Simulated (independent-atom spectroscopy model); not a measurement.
**Electron backscattering and penetration of CdB₂H₈**

Material: CdB₂H₈, density 2.223 g/cm³ (from a DFT-relaxed cell). Simulated by single-scattering Monte Carlo in a thick homogeneous target (6000 tracks per energy, so values carry statistical noise): Dirac partial-wave elastic cross sections of free atoms and continuous slowing down by the Joy-Luo formula, without straggling or secondary electrons. Tracks are followed down to 3 % of the beam energy or 100 eV, whichever is larger.

Beam tilt 45° from the normal.

```tsv
beam (keV)	backscatter coefficient	mean exit energy / beam energy	depth holding 99 % of tracks (nm)	median deposition depth (nm)	radius holding 90 % of exits (nm)
3	0.36	0.70	180	49	100
10	0.38	0.73	1200	330	700
25	0.41	0.74	5300	1500	3200
```

Run: 0.66 s of CPU time on 1 thread of Intel(R) Xeon(R) Processor @ 2.60GHz (shared host), peak memory 0.87 GiB.
